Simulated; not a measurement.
TiSi₂ in space group Fddd (No. 70; Ti on 8b, Si on 16f) at seven volumes, PBEsol in a plane-wave PAW code, shape and atoms relaxed at each. One row is withheld.

```tsv
V (Å³/atom)	P (GPa)
12.545	17.50
12.959	10.71
13.372	4.93
13.786	0.00
14.200	-4.20
14.613	?
15.027	-10.81
```

**Question.** Fit the shown pressures and predict the withheld one.

**Answer.** P = (3/2)B₀(x^(7/2) − x^(5/2))[1 + (3/4)(B′ − 4)(x − 1)] with x = (V₀/V)^(2/3). Least squares on the six rows gives V₀ = 13.786 Å³/atom, B₀ = 151 GPa, B′ = 4.33. At V = 14.613, x = 0.9619 and P = -7.76 GPa. The run itself gave -7.78 GPa.

The PBEsol relaxation kept the symmetry of its start; of distortions, only those at the zone centre were tested. The run is not spin-polarised.

Potentials: the earlier of the program's two PAW sets. The files were generated under PBE; for other functionals the program regenerates the frozen cores, and for LDA and PBEsol the local potential too.
